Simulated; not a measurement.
## Computed properties of LaNbN$_{3}$

LaNbN$_{3}$:
```
LaNbN3
1.0
    4.06296     0.00000     0.00000
    0.00000     4.06296     0.00000
    0.00000     0.00000     4.06296
La Nb N
1 1 3
Cartesian
  0.00000   0.00000   0.00000
  2.03148   2.03148   2.03148
  2.03148   2.03148   0.00000
  2.03148   0.00000   2.03148
  0.00000   2.03148   2.03148
```

Space group Pm-3m (No. 221), cubic perovskite; conventional cell a = b = c = 4.063 Å, α = β = γ = 90.00°.

Method: the unnamed program at the PBEsol level (PAW). Structure relaxed to zero pressure with the same functional. Other levels are named where they apply.

### Cell and energy

```yaml
volume_per_atom: 13.41 Å³
density: 6.78 g/cm³
Formation energy from the elements (no fitted shifts): -1.02 eV/atom
```

### Electronic structure

```yaml
electronic_character: metallic (no gap)
Density of states at the Fermi level: 0.56 states/eV per atom (mean over ±0.08 eV)
Gap with spin–orbit coupling: none (metallic)
```

### Magnetism

```yaml
magnetic_order: non-magnetic (starting moments vanished)
```

### Mechanics

```yaml
Bulk modulus (Birch–Murnaghan fit): 207 GPa
Pressure derivative B′: 4.0
Elastic constants (relaxed ions, GPa): C11 = 415, C12 = 106, C44 = 72.5
mechanical_stability: stable (all eigenvalues of C positive)
hill_bulk_and_shear_moduli: 209 and 98.5 GPa
Young's modulus: 255 GPa
Poisson's ratio: 0.30
debye_temperature_from_the_elastic_constants: 533 K
```

### Phonons

```yaml
highest_zone_centre_frequency: 623 cm⁻¹
zone_centre_stability: unstable, softest mode 239i cm⁻¹
```

The start of the workflow was typed in or built on a structure type; neither database checked (COD, Materials Project) lists it. Its standing as an ambient phase is unchecked. The cell was relaxed with PBEsol under the symmetry of its start. The workflow began spin-polarised and lost its moments. As this level gives no gap, shear constants depend on the k-mesh and smearing (Fermi–Dirac, 0.1 eV here). As this level gives no gap, phonon frequencies hold no LO–TO term and depend on the k-mesh and smearing (Fermi–Dirac, 0.1 eV here). The references are the lowest solids computed at this level, not always the standard phases (solids in place of the gases). Spin–orbit coupling is left out wherever it is not named.

Potentials: the earlier of the program's two PAW sets. The files were generated under PBE; for other functionals the program regenerates the frozen cores, and for LDA and PBEsol the local potential too.
